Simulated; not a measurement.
Level: PBEsol, no spin polarisation; 420 eV; 6×6×6 Γ-centred mesh; fermi-dirac occupations (width 0.1 eV); the program, fixed geometry.

Computed maps in the lattice plane spanned by b (left to right, 4.75 Å, 14 points from zero) and c (bottom to top, 4.75 Å, 14 points from zero), 90° apart, at height 0.000 along a. The fields are smooth PAW ones with compensation charges, not the true ones near nuclei.

Valence density. Digits on a logarithmic scale: 0 up to 0.03 e/Å³, each further digit a factor of 1.6, 9 from 1.3 e/Å³ up:
```
99853334555589
88643234565568
55543334554445
45544455554333
45655688864323
45555899985333
44445899985444
43335899985555
43234688865565
43334555544455
55444554333455
88655654323468
99855554333589
99854444444589
```

Problem. The cell is ZnH$_{2}$. Which atoms lie within 0.2 Å of this plane, and where (fractions of b and c)?

Solution. Zn at (0.00, 0.00), Zn at (0.50, 0.50). The whole cell:
```
CELL_PARAMETERS angstrom
4.74767 0.00000 0.00000
0.00000 4.74767 0.00000
0.00000 0.00000 4.74767
ATOMIC_POSITIONS crystal
Zn 0.00000 0.00000 0.00000
Zn 0.50000 0.00000 0.50000
Zn 0.50000 0.50000 0.00000
Zn 0.00000 0.50000 0.50000
H 0.38300 0.38300 0.38300
H 0.11700 0.61700 0.88300
H 0.88300 0.11700 0.61700
H 0.61700 0.88300 0.11700
H 0.61700 0.61700 0.61700
H 0.88300 0.38300 0.11700
H 0.11700 0.88300 0.38300
H 0.38300 0.11700 0.88300
```

Origin: a known structure type with other elements, at an estimated volume, so it need not be a known compound.

The run behind this (12 atoms in its input) took 99 s of wall time on one thread (processor not recorded). The program was a development build.
